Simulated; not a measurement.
Si2B: balancing the decomposition

Theory: DFT PBE, scalar-relativistic, plane waves, PAW. Settings: cutoff 420 eV, Γ-centred meshes spaced at most about 0.3 Å⁻¹, and about 0.25 Å⁻¹ or finer for metals (2π included), Gaussian smearing. No spin polarisation.

Formation energies are uncorrected and refer to the elements' standard structures at the same level.

These are static total energies at zero pressure.

A trial structure of Si2B (reached from: close-packed layers stacked ABC; relaxed: space group P-3m1 (No. 164), a = 3.180 Å, c = 4.087 Å) has a formation energy of 0.349 eV/atom. At its composition the lowest mixture among the elements and 2 reference phases computed alike (others may be missing) consists of these:

```tsv
phase	source	ΔE_f (eV/atom)
Si (solid)	element	-0.001
SiB3 (Imma)	Materials Project	-0.040
```

The lowest database cell of Si (-0.001) lies slightly below the reference, hence the non-zero entry.

Problem. Write the balanced decomposition and find its energy per atom, per formula unit and per mole of formula units.

Solution. Balancing Si and B gives 3 Si2B → 5 Si + SiB3. The left side holds 9 atoms, and the products take 5/9 (Si) and 4/9 (SiB3) of them. The mixture therefore lies at 5/9 × (-0.001) + 4/9 × (-0.040) = -0.018 eV/atom. The reaction energy is -0.018 − (0.349) = -0.367 eV/atom. Times 3 atoms that is -1.101 eV per Si2B, and times 96.485 it is -106 kJ per mole of Si2B. Decomposition is downhill, so the trial structure is unstable against this mixture.
